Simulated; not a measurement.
In3Sb: balancing the decomposition

These are results of DFT PBE, scalar-relativistic, plane waves, PAW, not measurements. All cells share a 420 eV cutoff and Γ-centred k meshes spaced at most about 0.3 Å⁻¹ (about 0.25 or finer for metals, 2π included). No spin polarisation.

Formation energies are uncorrected and refer to the elements' standard structures at the same level.

All energies are static (0 K, no zero-point motion). These runs have no spin–orbit coupling, which can matter for Sb.

A trial structure of In3Sb (reached from: random cell; relaxed: space group P6/mmm (No. 191), a = 5.582 Å, c = 5.677 Å) has a formation energy of 0.369 eV/atom. At its composition the lowest mixture among the elements and 5 reference phases computed alike (others may be missing) consists of these:

```tsv
phase	source	ΔE_f (eV/atom)
In (solid)	element	-0.002
InSb (F-43m)	COD	-0.128
```

The lowest database cell of In (-0.002) lies slightly below the reference, hence the non-zero entry.

Question: Write the balanced decomposition and find its energy per atom, per formula unit and per mole of formula units.

Answer: Balancing In and Sb gives In3Sb → 2 In + InSb. The left side holds 4 atoms, and the products take 2/4 (In) and 2/4 (InSb) of them. The mixture therefore lies at 2/4 × (-0.002) + 2/4 × (-0.128) = -0.065 eV/atom. The reaction energy is -0.065 − (0.369) = -0.434 eV/atom. Times 4 atoms that is -1.736 eV per In3Sb, and times 96.485 it is -167 kJ per mole of In3Sb. Decomposition is downhill, so the trial structure is unstable against this mixture.
